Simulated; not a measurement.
# Relaxing CsK₅

The calculation used DFT PBE, scalar-relativistic, plane waves, PAW. Run with 420 eV cutoff, 6×6×4 k-mesh, Gaussian smearing of 0.10 eV, no spin polarisation.

What was changed: 5 of 6 Cs sites taken by K, cell and atoms relaxed.

Command:

```bash
dft run input.yaml --threads 1 --pin off --max-ram 2560MiB --backend cpu --events-out ev --progress --plain --runs-dir out
```

Input:

```yaml
crystal:
  lattice:
    - [-5.4219732681, 0.0, -5.4219732681]
    - [0.0, 5.4219732681, 5.4219732681]
    - [5.4219732681, 5.4219732681, -5.4219732681]
  atoms:
    - { symbol: K, position: [0.6666666667, 0.3333333333, 0.1666666667] }
    - { symbol: K, position: [0.6666666667, 0.3333333333, 0.6666666667] }
    - { symbol: K, position: [0.0, 0.0, 0.0] }
    - { symbol: Cs, position: [0.0, 0.0, 0.5] }
    - { symbol: K, position: [0.3333333333, 0.6666666667, 0.3333333333] }
    - { symbol: K, position: [0.3333333333, 0.6666666667, 0.8333333333] }
basis:
  ecutwfc: 420
kpoints:
  mp_grid: { grid: [6, 6, 4] }
hamiltonian:
  xc: pbe
scf:
  occupations: { method: gaussian, width: 0.1 }
output:
  forces: true
  stress: true
  eigenvalues: true
relax:
  adjacent_minimum: "off"
  f_tol: 0.015
  max_steps: 60
  cell: { stress_tol: 0.15 }
```

F is the free energy. Steps run on the plane waves of an earlier cell, but the last one, and at times one on the way, on a freshly chosen basis, so a repeated geometry can differ a little in energy.

Steps:

```json
{"step": "1", "F − F(1) (eV)": "0.0000", "largest force component (eV/Å)": "0.028", "V (Å³/atom)": "79.697", "P (GPa)": "0.02"}
{"step": "2", "F − F(1) (eV)": "-0.0016", "largest force component (eV/Å)": "0.024", "V (Å³/atom)": "79.758", "P (GPa)": "0.02"}
{"step": "3", "F − F(1) (eV)": "-0.0071", "largest force component (eV/Å)": "0.002", "V (Å³/atom)": "80.091", "P (GPa)": "0.00"}
{"step": "4", "F − F(1) (eV)": "-0.0071", "largest force component (eV/Å)": "0.002", "V (Å³/atom)": "80.091", "P (GPa)": "0.00"}
```

Relaxed structure:

```yaml
crystal:
  lattice:
    - [-5.43246, 0.00000, -5.43246]
    - [0.00000, 5.43246, 5.43246]
    - [5.42773, 5.42773, -5.42773]
  atoms:
    - { symbol: K, position: [0.66667, 0.33333, 0.16098] }
    - { symbol: K, position: [0.66667, 0.33333, 0.67751] }
    - { symbol: K, position: [0.00000, 0.00000, 0.00000] }
    - { symbol: Cs, position: [0.00000, 0.00000, 0.50000] }
    - { symbol: K, position: [0.33333, 0.66667, 0.32249] }
    - { symbol: K, position: [0.33333, 0.66667, 0.83902] }
```

It takes space group P-3m1 (No. 164, trigonal). The conventional cell has a = 7.683 Å, b = 7.683 Å, c = 9.401 Å, α = 90.00°, β = 90.00°, γ = 120.00°.

The run converged. Time: 82 s on 1 thread of Arm Neoverse V2, with other jobs on the host, peak memory 0.73 GiB.